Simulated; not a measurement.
ReB₂ in space group P6/mmm (No. 191; Re on 1a, B on 2d), a = b = 2.929 Å, c = 3.458 Å, α = β = 90.00°, γ = 120.00°.

This is the PBEsol-relaxed structure.

All from DFT-PBEsol with PAW potentials, unless another level is named. Estimate the electronic character.

metallic (no gap).

And the formation energy from the elements (no fitted shifts)?

0.18 eV/atom.

Give the density of states at the Fermi level.

0.35 states/eV per atom (mean over ±0.08 eV).

A made-up cell: these elements were put on the sites of a structure type; neither database checked (COD, Materials Project) lists it. COD files the formula under space group No. 194, so this cell is another polymorph or a model. Whether it is the stable phase at ambient conditions was not checked. The PBEsol relaxation kept the symmetry of its start. At this level the phase is dynamically unstable (imaginary phonons). The run is not spin-polarised. The references are the lowest solids computed at this level, not always the standard phases. Scalar-relativistic: spin–orbit coupling is off unless named, which matters more the heavier the elements.

Potentials: the earlier of the program's two PAW sets. The files were generated under PBE; for other functionals the program regenerates the frozen cores, and for LDA and PBEsol the local potential too.
